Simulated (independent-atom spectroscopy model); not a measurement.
Line intensities are computed for a thin foil, without absorption or detector efficiency. Only a fixed set of main lines is modelled (Kα, Kβ; from Sc Lℓ, Lη, Lα, Lβ1-4,6,15, Lγ1-3; from Gd Mα and Mβ, which are rough), and Siegbahn partners within 80 eV are merged at their weighted mean. Lines under 0.5 % are left out. Conditions: 200 keV beam, spectrum up to 20 keV.

Problem. Which composition gives this spectrum?

```tsv
energy (keV)	relative intensity
1.204	4.5
1.245	1.7
1.379	100.0
1.419	42.8
1.490	5.9
1.522	82.5
1.570	21.3
1.582	1.0
1.806	25.9
1.872	11.1
1.943	1.5
6.545	2.2
7.411	49.4
7.580	0.56
8.313	4.0
8.402	20.7
8.456	0.52
8.537	5.4
8.757	8.4
9.780	3.7
10.121	2.3
11.208	75.6
12.494	11.3
12.652	0.62
14.142	15.1
15.832	2.4
```

In this model the signal per atom, relative to the largest, is 0.606 for the peak at 1.379, 1.00 for the peak at 1.522, 0.627 for the peak at 1.806.

A. SrYb₂Se₄
B. Sr₂Yb₂Se₅
C. Sr₂Yb₄Se₅
D. Sr₃Yb₂Se₂

Solution. A. Assignments: 1.204 Se Lℓ, 1.245 Se Lη, 1.379 Se Lα1,2, 1.419 Se Lβ1, 1.490 Se Lβ3,4, 1.522 Yb Mα1,2, 1.570 Yb Mβ, 1.582 Sr Lℓ, 1.806 Sr Lα1,2, 1.872 Sr Lβ1, 1.943 Sr Lβ3,4, 6.545 Yb Lℓ, 7.411 Yb Lα1,2, 7.580 Yb Lη, 8.313 Yb Lβ4, 8.402 Yb Lβ1, 8.456 Yb Lβ6, 8.537 Yb Lβ3, 8.757 Yb Lβ2,15, 9.780 Yb Lγ1, 10.121 Yb Lγ2,3, 11.208 Se Kα1,2, 12.494 Se Kβ1,3, 12.652 Se Kβ2, 14.142 Sr Kα1,2, 15.832 Sr Kβ1,3. Intensity over signal per atom gives Se 100.0/0.606 ≈ 160, Yb 82.5/1.00 ≈ 82, Sr 25.9/0.627 ≈ 41, in the ratio 4 : 2 : 1.
